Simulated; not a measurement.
MgO (wurtzite)

```
CELL_PARAMETERS angstrom
      3.30273     0.00000     0.00000
     -1.65136     2.86025     0.00000
      0.00000     0.00000     5.02087
ATOMIC_POSITIONS crystal
  Mg 0.33333 0.66667 0.00375
  Mg 0.66667 0.33333 0.50375
  O  0.33333 0.66667 0.40085
  O  0.66667 0.33333 0.90085
```

The relaxed cell is deformed in two ways at once: its volume V is scaled, and at that volume it is stretched along z (the c axis of the conventional cell) so that c/a changes. Fractional atomic positions are held.

These are PBEsol (plane waves to 420 eV, PAW, scalar-relativistic) values and carry that method's errors. k mesh 11×11×7 (Γ-centred), Fermi-Dirac smearing 0.05 eV. Energies are smeared free energies. As the atoms are clamped, bonds stretch with the cell, which overstates energies and stresses. MgO was relaxed with its symmetry unable to fall. This structure of MgO comes from the Materials Project and wasn't matched to a measured cell, so whether it has been observed is unchecked; the measured ambient cells at hand have space group No. 225. The zero of ΔE is the relaxed starting cell.

Task: What ΔE (eV/atom) does the calculation give at all points of the grid V/V₀ = 0.960, 0.980, 1.000, 1.020, 1.040 by (c/a)/(c/a)₀ = 0.920, 0.960, 1.000, 1.040, 1.080?

Result: ΔE (eV/atom), with V/V₀ across and (c/a)/(c/a)₀ down:

```tsv
(c/a)/(c/a)₀ \ V/V₀	0.960	0.980	1.000	1.020	1.040
0.920	0.0430	0.0368	0.0344	0.0356	0.0401
0.960	0.0151	0.0096	0.0080	0.0100	0.0152
1.000	0.0077	0.0019	0.0000	0.0017	0.0067
1.040	0.0170	0.0101	0.0072	0.0079	0.0119
1.080	0.0406	0.0318	0.0271	0.0262	0.0287
```

(Under strain, the slope of the energy per volume gives the stress and its curvature an elastic modulus.)
